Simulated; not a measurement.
AlN (rock salt), relaxed and computed with several functionals (plane waves, PAW).

```
functional  a (Å)  gap (eV)  ΔH_f (eV/atom)  B₀ by P(V) fit (GPa)  electron conductivity mass (mₑ)
----------  -----  --------  --------------  --------------------  -------------------------------
r²SCAN+D4   4.025      5.61           -1.52                   281                             0.39
LDA         4.010      4.71           -1.57                   276                             0.40
PBE+D3(BJ)  4.034      4.69           -1.34                   264                             0.39
```

Not the usual ambient phase: AlN, rock salt. All cells were relaxed under the symmetry of their starts (and spin orders); stability against distortions was not tested throughout.

Potentials: the earlier of the program's two PAW sets. The files were generated under PBE; for other functionals the program regenerates the frozen cores, and for LDA and PBEsol the local potential too.

The program is a plane-wave DFT code.

Formation energies count from the lowest solids of the elements computed at the same level, not from gases.
